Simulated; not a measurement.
# Varying the input for CaMg

All trials start from this input:

```yaml
crystal:
  lattice:
    - [3.6681185438, 0.0, 0.0]
    - [-1.8340592719, 3.176683843, 0.0]
    - [0.0, 0.0, 5.622298]
  atoms:
    - { symbol: Ca, position: [0.0, 0.0, 0.5] }
    - { symbol: Mg, position: [0.66666667, 0.33333333, 0.0] }
basis:
  ecutwfc: 420
kpoints:
  mp_grid: { grid: [6, 6, 4] }
hamiltonian:
  xc: pbe
scf:
  occupations: { method: gaussian, width: 0.1 }
output:
  forces: true
  stress: true
  eigenvalues: true
```

Command:

```bash
dft run input.yaml --threads 1 --pin off --max-ram 1331MiB --backend cpu --events-out ev --progress --plain --runs-dir out
```

The run converges in 7 SCF iterations on 21 irreducible k-points: pressure 0.01 GPa, no gap.

These settings were drawn at random to show what each does; none of the numbers is a converged property of the crystal. Each trial's input is given as a difference from the reference's; energies are extrapolated to zero smearing where there is one, and pressure is positive in compression. Charged cells sit in a uniform background, and their pressures hang on that convention.

Trial 1 (volume scaled):

```diff
 crystal:
   lattice:
-    - [3.6681185438, 0.0, 0.0]
-    - [-1.8340592719, 3.176683843, 0.0]
-    - [0.0, 0.0, 5.622298]
+    - [3.7282623243, 0.0, 0.0]
+    - [-1.8641311621, 3.2287698848, 0.0]
+    - [0.0, 0.0, 5.7144832041]
+total_charge: 0.5
 basis:
-  ecutwfc: 420
+  ecutwfc: 240
 kpoints:
-  mp_grid: { grid: [6, 6, 4] }
+  mp_grid: { kspacing: 0.62 }
 scf:
-  occupations: { method: gaussian, width: 0.1 }
+  occupations: { method: methfessel_paxton, width: 0.085 }
+  n_extra_bands: 3
+  mixing: { algorithm: broyden, ndim: 20 }
+  initial_density: { chi_scale: 0, normalization: atom }
+  convergence: { dr2_threshold: "1e-10 eV" }
+  max_iter: 87
```

What happens?

The run converges in 9 SCF iterations on 8 irreducible k-points: pressure 2.60 GPa (with the neutralising background of the charged cell) (unreliable at so low a cutoff), no gap. It warns that the cutoff lies under the recommended one, 420 eV for these potentials.

Trial 2:

```diff
 crystal:
+  symmetry: { detect: true }
 kpoints:
-  mp_grid: { grid: [6, 6, 4] }
+  mp_grid: { grid: [3, 3, 2], shift: [0.25, 0.25, 0.25] }
 scf:
+  n_extra_bands: 5
+  max_iter: 300
+accuracy: medium
```

What does the program give?

The run converges in 7 SCF iterations on 12 irreducible k-points: energy 65.6 meV per atom below the reference, pressure 0.03 GPa, largest force 0.012 eV/Å, no gap. It warns that the mesh lowers the symmetry.

Trial 3:

```diff
 scf:
-  occupations: { method: gaussian, width: 0.1 }
+  occupations: { method: cold, width: "0.005 Ry" }
```

How does this run end?

The run converges in 7 SCF iterations on 21 irreducible k-points: energy 0.18 meV per atom below the reference, pressure 0.04 GPa, no gap.

Time and hardware: 4 timed runs behind this (PBE single point; inputs of 2 atoms) took 1.5 to 3.7 s of wall time each, on one thread (processor not recorded). The program was a development build.
